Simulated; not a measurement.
Input file for the program:

Input:
```yaml
crystal:
  lattice:
    - [2.6906209633, 0.0, 0.0]
    - [0.0, 2.6906209633, 0.0]
    - [0.0, 0.0, 2.6906209633]
  atoms:
    - { symbol: B, position: [0.0, 0.0, 0.0] }
    - { symbol: P, position: [0.5, 0.5, 0.5] }
kpoints:
  mp_grid: { grid: [15, 15, 15] }
  band_path:
    path:
      - [[0.0, 0.0, 0.0], [0.0, 0.5, 0.0], [0.5, 0.5, 0.0], [0.0, 0.0, 0.0], [0.5, 0.5, 0.5], [0.0, 0.5, 0.0]]  # Γ-X-M-Γ-R-X
      - [[0.5, 0.5, 0.5], [0.5, 0.5, 0.0]]  # R-M
    npoints: 18
basis: { xc_grid: 2 }
hamiltonian:
  xc: pbesol
  pseudopotentials: { kind: paw }
scf:
  n_extra_bands: 8
  convergence: { dr2_threshold: 0.0000000001 }
  occupations: { method: gaussian, width: 0.05 }
checkpoint: { write: metal.run }
output:
  forces: true
  stress: true
  eigenvalues: true
  cutoff_correction: 700 eV
  dos:
    e_range: [-15.0, 12.0]
    de: 0.05
    nscf_kmesh: { grid: [23, 23, 23] }
    projected: { site_lists: { cell: [B, P] } }
```

Output (shortened):

```
Pseudopotential: B, paw, valence charge 3
Pseudopotential: P, paw, valence charge 5
Functional definition: PBEsol
Crystal: 2 atoms, lattice volume = 19.479 Å³
Basis set: ecut = 420 eV, 389 PW (Γ), exchange–correlation on 36×36×36 points (8 copies of the dense FFT grid, shifted against one another)
Bands: 12, of which v1, the nominal top of the filled ones, is band 4 counted from 1 (3 counted from 0)
Symmetry: 48 space group operations
Space group: Pm-3m (ITA 221), of the structure as read, at distance tolerance 2.7e-5 Å
k-points: 120 of 3375
SCF iter   1: F=—  HF=-890.112146 eV  |F-HF|=—  |Δ(HF+E_count)|=         —  Δρ=2.79e-3  dr2=1.43e-3  ethr=1.77e-3  ⟨swp⟩=5.4  Hψ=9637  notcnv=0  defer=27
preconditioner: auto → none
SCF iter   2: F=—  HF=-890.111827 eV  |F-HF|=—  |Δ(HF+E_count)|=   3.19e-4  Δρ=1.71e-3  dr2=5.57e-4  ethr=1.78e-5  ⟨swp⟩=1.1  Hψ=2419  notcnv=0  defer=165
SCF iter   3: F=—  HF=-890.111678 eV  |F-HF|=—  |Δ(HF+E_count)|=   1.49e-4  Δρ=2.49e-4  dr2=1.81e-5  ethr=6.96e-6  ⟨swp⟩=1.5  Hψ=1232  notcnv=0  defer=165
SCF iter   4: F=—  HF=-890.111685 eV  |F-HF|=—  |Δ(HF+E_count)|=   6.90e-6  Δρ=5.84e-5  dr2=5.55e-7  ethr=2.27e-7  ⟨swp⟩=1.5  Hψ=1243  notcnv=0  defer=165
SCF iter   5: F=—  HF=-890.111684 eV  |F-HF|=—  |Δ(HF+E_count)|=   7.92e-7  Δρ=1.10e-5  dr2=3.58e-8  ethr=6.93e-9  ⟨swp⟩=2.2  Hψ=1464  notcnv=0  defer=165
SCF iter   6: F=—  HF=-890.111684 eV  |F-HF|=—  |Δ(HF+E_count)|=   1.10e-8  Δρ=2.07e-6  dr2=1.26e-9  ethr=4.47e-10  ⟨swp⟩=1.4  Hψ=1238  notcnv=0  defer=165
SCF iter   7: F=-890.111684 eV  HF=-890.111684 eV  |F-HF|=1.75e-11  |Δ(HF+E_count)|=  4.31e-10  Δρ=2.71e-7  dr2=2.12e-11  ethr=1.25e-12  ⟨swp⟩=7.8  Hψ=6223  notcnv=0
SCF 1 converged in 7 iterations: F = -890.111684 eV  dr2 = 2.12e-11
NSCF: frozen V_eff on 110 k-points
NSCF: frozen V_eff on 364 k-points
SCF converged after 7 iterations
Free energy (F): -890.111684 eV
Harris-Foulkes:  -890.111684 eV  (|F-HF|=1.75e-11)
Internal energy: -890.110332 eV  (E = F + TS)
E sigma→0 (E₀):  -890.111008 eV
Entropy (-TS):   -0.001352 eV (-0.676 meV/atom)
Estimated correction to a cutoff of 700 eV: -0.001799 eV
Fermi energy:    12.656272 eV
--- Per-component energies (eV) ---
  E_band       = 47.496814
  E_kinetic    = 116.519444
  E_local      = -9.778299  (includes V_loc(G=0)·N_el)
  E_nonlocal   = 46.220580
  E_hartree    = 2.045634
  E_xc         = -93.571989
  E_vxc        = -99.666603  (∫ρ·V_xc dr)
  E_paw        = -629.090914  (= ΣΔE_a)
  E_vpaw       = -9.889585  (= ΣTr[D̂ρ^β])
  E_aug_tail   = 0.000002  (compensation charges beyond the density's cutoff)
  E_ewald      = -322.515598
  E_core_change = 0.060807  (= ΣΔE_core)
  E_smearing   = -0.001352  (= −TS)
  E_closure    = 0.000000  (closes the sum)
  Σ components = -890.111684   (vs F -890.111684, Δ=0.00e0)
  [band-id]    e_kinetic+e_local+e_nonlocal+2·e_hartree+e_vxc+e_vpaw+e_augmentation_tail = 47.496807   (vs E_band 47.496814, Δ=-6.80e-6)
--- Forces (eV/Å), atoms counted from 1 ---
  atom   1  B      0.00000000     0.00000000     0.00000000
  atom   2  P      0.00000000     0.00000000     0.00000000
  max |Σ_I F_I| component: 0.0 eV/Å
--- Stress (GPa, compression-positive) ---
       -0.003174       0.000000       0.000000
        0.000000      -0.003174       0.000000
        0.000000       0.000000      -0.003174
  P = ⅓ Tr σ = -0.0032 GPa (-0.032 kbar)
--- Band table (eV; the first three rows and the last of 120) ---
  k-point 0: bands = ["-4.8301", "11.5288", "11.5288", "11.5288", "15.1968", "16.8550", "16.8550", "23.8593", "23.8593", "23.8593", "30.3859", "30.3859"]
  k-point 1: bands = ["-4.7478", "10.6295", "11.6076", "11.6076", "15.4353", "16.9360", "17.6852", "23.5639", "23.5639", "23.6966", "30.4000", "30.4000"]
  k-point 2: bands = ["-4.5015", "8.9044", "11.8436", "11.8436", "15.7124", "17.1769", "19.6088", "22.7568", "22.7568", "23.2752", "30.4761", "30.4761"]
  k-point 119: bands = ["6.5703", "8.2513", "8.4312", "8.4312", "9.8398", "9.8398", "10.2366", "11.7060", "33.3451", "33.4940", "33.4940", "36.8611"]
```

Cost: around 6 core-seconds (rough) on shared cores.

The start of the workflow was typed in or built on a structure type; neither database checked (COD, Materials Project) lists it. It is not the phase usual at ambient conditions (space group No. 216). The cell was relaxed with PBEsol under the symmetry of its start. At this level the phase is dynamically unstable (imaginary phonons). The volume moved by 16 % from the start of the relaxation. Its formation energy is positive at this level.

Potentials: the later of the program's two PAW sets.

The program is a plane-wave DFT code.
